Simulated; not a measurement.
Ce:
```xyz
1
Lattice="2.9210 0.0000 0.0000 0.0000 2.9210 0.0000 0.0000 0.0000 2.9210" Properties=species:S:1:pos:R:3 pbc="T T T"
Ce     0.0000     0.0000     0.0000
```

Relaxed with PBE. Special points in fractions of this cell's reciprocal vectors: Γ (0.000, 0.000, 0.000); X (0.000, 0.500, 0.000); M (0.500, 0.500, 0.000); R (0.500, 0.500, 0.500).

**Question.** List the band energies nearest the Fermi level at these points for DFT-PBE with PAW potentials.

**Answer.** In eV from the Fermi level; about four levels below and three above (degenerate sets whole), none deeper than 8.9 eV; points with the same levels are listed once.

| k | below | above |
|---|---|---|
| Γ | -2.33 -1.70 -1.70 | 0.81 0.81 0.81 |
| X | -0.46 -0.09 | 0.15 0.28 1.05 1.05 |
| M | -3.82 | 0.25 0.25 0.99 |
| R | -1.91 -1.91 -1.91 -0.06 | 1.06 1.06 1.06 |

Space group Pm-3m (simple cubic). A made-up cell: these elements were put on the sites of a structure type; neither database checked (COD, Materials Project) lists it. It is not the phase usual at ambient conditions (space group No. 225). The cell was relaxed with PBE under the symmetry of its start. At this level the phase is dynamically unstable (imaginary phonons). The workflow began spin-polarised and lost its moments. The 4f shell is in the valence. No Hubbard U is applied. Spin–orbit coupling is left out wherever it is not named.

Potentials: the later of the program's two PAW sets.
